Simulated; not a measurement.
Consider the following.

Fe3Si:
```cif
data_Fe3Si
_chemical_formula_sum 'Fe3 Si1'
_space_group_name_H-M_alt 'P 1'
_space_group_IT_number 1
_cell_length_a 3.97386
_cell_length_b 3.97386
_cell_length_c 3.97386
_cell_angle_alpha 60.000
_cell_angle_beta 60.000
_cell_angle_gamma 60.000
loop_
_space_group_symop_operation_xyz
  'x, y, z'
loop_
_atom_site_label
_atom_site_type_symbol
_atom_site_fract_x
_atom_site_fract_y
_atom_site_fract_z
_atom_site_occupancy
Fe1 Fe 0.75000 0.75000 0.75000 1
Fe2 Fe 0.25000 0.25000 0.25000 1
Fe3 Fe 0.50000 0.50000 0.50000 1
Si1 Si 0.00000 0.00000 0.00000 1
```
The run is spin-polarised, in the one order tried: ferromagnetic.

This is the r²SCAN-relaxed structure.

Q: All from DFT-r²SCAN with PAW potentials, unless another level is named. Give the Bader charges.

A: Fe -0.05 to +0.23, Si -0.14 e.

Space group Fm-3m. The first step of the workflow began from a Materials Project structure, measured or hypothetical; the Crystallography Open Database files this formula in space group No. 225, but the cells were not matched. Whether it is the stable phase at ambient conditions was not checked. Symmetry was held in the r²SCAN relaxation; its stability against distortions is not shown here. The final state is ferromagnetic, the only order run, not a proven ground state. Other orbital occupations within this spin state were not tried. For itinerant 3d metals, meta-GGAs of the SCAN family and hybrids are commonly reported to give too large moments.

Potentials: the later of the program's two PAW sets.
